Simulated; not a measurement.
Each is relaxed and computed with DFT-r²SCAN with PAW potentials. Which is the only one with a gap?
(A) SiGe, NiAs type
(B) Si3N4, Fd-3m (Si on 16c, Si on 8b, N on 32e)
(C) Si2Mo, Fddd (Si on 16f, Mo on 8a)
(D) HfSi, CsCl type

B, Si3N4, Fd-3m (Si on 16c, Si on 8b, N on 32e). Si3N4: gap 4.03 eV; SiGe: metal; HfSi: metal; Si2Mo: metal. Constructed cells (a structure type filled with these elements, in neither database checked): SiGe, NiAs type; HfSi, CsCl type. Typed or built starts, not in the databases checked: Si2Mo, Fddd (Si on 16f, Mo on 8a). Not the usual ambient phase: Si3N4, Fd-3m (the high-pressure spinel form); Si2Mo, Fddd (Si on 16f, Mo on 8a). Unstable at this level: HfSi, CsCl type. All cells were relaxed under the symmetry of their starts (and spin orders); stability against distortions was not tested throughout. Rows with no word on spin ran without spin polarisation. Scalar-relativistic: spin–orbit coupling is off unless named, which matters more the heavier the elements.

Potentials: the earlier of the program's two PAW sets.
